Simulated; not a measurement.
A: CsSnBr₃ (cubic perovskite), a = 5.7645 Å, b = 5.7645 Å, c = 5.7645 Å, α = 90.00°, β = 90.00°, γ = 90.00°
B: hypothetical CrGe (rock salt), a = 4.9333 Å, b = 4.9333 Å, c = 4.9333 Å, α = 90.00°, β = 90.00°, γ = 90.00°
C: MgO (rock salt), a = b = c = 4.214 Å, α = β = γ = 90.00°
D: CuI (zinc blende), a = 5.9394 Å, b = 5.9394 Å, c = 5.9394 Å, α = 90.00°, β = 90.00°, γ = 90.00°

Scan: energy against volume (even scaling of the relaxed cell, symmetry kept). All come from one method, each on a k mesh of its own. All were relaxed with their symmetry unable to fall. CrGe was placed on the rocksalt prototype; in this space group it isn't among the measured cells at hand, so it is a hypothetical phase, unless it forms under other conditions. CsSnBr3 was placed on the cubic-perovskite prototype, the structure it takes from about room temperature upwards; on cooling it distorts. CuI is run without spin polarisation. Relaxed CrGe ends ferromagnetic. Spin-orbit coupling is left out. The relaxation of MgO began in P3_121 and ended in this group. Other magnetic orders were not checked, so this need not be the ground state. (This holds for the magnetic or f-shell members.)

Q: Put the candidates in order of bulk modulus (fitted), lowest first, for PBEsol (plane waves to 420 eV, PAW, scalar-relativistic).

A: A (22.0 GPa), D (49.3 GPa), B (125 GPa), C (157 GPa)

(Under strain, the slope of the energy per volume gives the stress and its curvature an elastic modulus.)
